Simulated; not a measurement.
In the unnamed program at the PBEsol level (PAW), MoN in the NiAs type structure (P6_3/mmc) relaxes to a = 2.831 Å, c = 5.636 Å. Mo has 6 nearest neighbours from 2.16 Å (octahedral); N has 6 nearest neighbours from 2.16 Å (trigonal prismatic). Against the elements it lies at -590 meV/atom, with no fitted shifts.

Electronic character: metallic (no gap). Gap from PBEsol with spin–orbit coupling: none (metallic).

The bulk modulus is 377 GPa. The relaxed-ion elastic constants in GPa are C11 = 620, C12 = 223, C13 = 239, C33 = 826, C44 = 297. The elastic constants imply a Debye temperature near 791 K. Bader charges are Mo +1.40, N -1.40 e.

The first step of the workflow began from a Materials Project structure, measured or hypothetical; the Crystallography Open Database copy checked does not list it. COD files the formula under space group No. 186, so this cell is another polymorph or a model. Its standing as an ambient phase is unchecked. The cell was relaxed with PBEsol under the symmetry of its start; whether a distortion lowers the energy is not shown. The run is not spin-polarised. As this level gives no gap, shear constants depend on the k-mesh and smearing (Fermi–Dirac, 0.1 eV here). On the denser mesh and wider smearing of the elastic run this cell carries a stress of 0.7 GPa. The references are the lowest solids computed at this level, not always the standard phases (solids in place of the gases). Scalar-relativistic: spin–orbit coupling is off unless named, which matters more the heavier the elements.

Potentials: the later of the program's two PAW sets.
